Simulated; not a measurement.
Question: Ti5Si3 in space group P6_3/mcm (No. 193; Ti on 4d, Si on 6g, Ti on 6g) is relaxed with the unnamed program at the LDA level (PAW). What lattice parameters of the conventional cell result?

Answer: a = 7.345 Å, c = 5.018 Å.

Question: Give the free coordinates with the occupied sites.

Answer: In one choice of origin and axes:

```tsv
atom	site	symmetry	x	y	z
Ti	4d	3.2	0.3333	0.6667	0.0000
Si	6g	m2m	0.3921	0.3921	0.2500
Ti	6g	m2m	0.2493	0.2493	0.7500
```

Question: Is it a metal or does it have a gap at this level?

Answer: No gap at this level.

The workflow started from an entry of the Crystallography Open Database (COD). Its standing as an ambient phase is unchecked. Symmetry was held in the LDA relaxation; whether a distortion lowers the energy is not shown. The run is not spin-polarised.

Potentials: the later of the program's two PAW sets.
